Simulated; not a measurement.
A starting guess for GaAs:

```xyz
2
Lattice="0.0000 2.5529 2.5529 2.5529 0.0000 2.5529 2.5529 2.5529 0.0000" Properties=species:S:1:pos:R:3 pbc="T T T"
As     0.0000     0.0000     0.0000
Ga     2.5529     2.5529     2.5529
```

Question: What pressure does PBE (plane waves, PAW) find here?

Answer: 17.1 GPa.

Question: Cell and atoms are relaxed under the start's symmetry. What changes?

Answer: The volume grows by 18.2 % and the energy changes by -137 meV/atom; space group Fm-3m. Structure at the end of this first relaxation, on a coarse k-mesh:
```xyz
2
Lattice="0.0000 2.6991 2.6991 2.6991 0.0000 2.6991 2.6991 2.6991 0.0000" Properties=species:S:1:pos:R:3 pbc="T T T"
As     0.0000     0.0000     0.0000
Ga     2.6991     2.6991     2.6991
```

The cell is a constructed one: a structure type filled with these elements; neither database checked (COD, Materials Project) lists it. It is not the phase usual at ambient conditions (space group No. 216). The cell was relaxed with PBE under the symmetry of its start; whether a distortion lowers the energy is not shown.

Potentials: the later of the program's two PAW sets.
